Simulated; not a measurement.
MoSe2:
Space group P-3m1 (No. 164); a = b = 3.288 Å, c = 7.308 Å, α = β = 90.00°, γ = 120.00°

| atom | site | symmetry | x | y | z |
|---|---|---|---|---|---|
| Mo | 1a | -3m. | 0.0000 | 0.0000 | 0.0000 |
| Se | 2d | 3m. | 0.3333 | 0.6667 | 0.2353 |

Relaxed at zero pressure with DFT-PBE with PAW potentials.

The volume is raised by 6 % and shape and atoms relax at that volume. What pressure results, and how do the axes share the change?

-0.1 GPa; a 0.0 %, b 0.0 %, c 6.0 %; the energy rises by 1 meV/atom.

Give the new structure.


Space group P-3m1 (No. 164); a = 3.288 Å, b = 3.288 Å, c = 7.745 Å, α = 90.00°, β = 90.00°, γ = 120.00°

```csv
atom,site,symmetry,x,y,z
Mo,1a,-3m.,0.0000,0.0000,0.0000
Se,2d,3m.,0.3333,0.6667,0.2221
```

The phase is kept; no other phase was compared at this pressure.

A made-up cell: these elements were put on the sites of a structure type; the Crystallography Open Database copy checked does not list it. It is not the phase usual at ambient conditions (space group No. 194). Symmetry was held in the PBE relaxation; its stability against distortions is not shown here. No spin polarisation was allowed. A crystal of weakly bound layers computed without a dispersion correction: the cell and the soft elastic constants depend strongly on that.

Potentials: the later of the program's two PAW sets.
